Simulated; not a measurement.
# BaPb and its competing phases

Computed with an electronic-structure code, DFT PBE, scalar-relativistic, plane waves, PAW. Settings: cutoff 420 eV, Γ-centred meshes spaced at most about 0.3 Å⁻¹, and about 0.25 Å⁻¹ or finer for metals (2π included), Gaussian smearing. No spin polarisation.

Energies over the elements count from the elements' standard structures at the same level, with no fitted energy shifts.

All energies are static (0 K, no zero-point motion). These runs have no spin–orbit coupling, which can matter for Pb.

The competitors are the elements and 4 reference phases of this chemical system (from databases or known types: Ba2Pb, Ba3Pb5, BaPb, BaPb3), relaxed at the same level; other known phases may be missing.

The candidate was reached from: random cell.

```
CELL_PARAMETERS angstrom
3.92855 0.00000 0.00000
-1.96428 3.40223 0.00000
0.00000 0.00000 7.02202
ATOMIC_POSITIONS crystal
Ba 0.00000 0.00000 0.00000
Pb 0.00000 0.00000 0.50000
```

**Question.** Is it stable, and against what?

**Answer.** Not the lowest form: another structure of the same formula lies lower. Its formation energy is 0.222 eV/atom. The lowest competing phase at this composition is this:

```csv
phase,space group,source,share of atoms,ΔE_f (eV/atom)
BaPb,Cmcm (No. 63),Materials Project,1.0000,-0.603
```

The candidate lies 0.82 eV/atom above this phase (0.83 eV/atom from unrounded values). The candidate matches no cell in the subsets of the Crystallography Open Database and the Materials Project at hand. A phase this far over the hull is unlikely to be made.
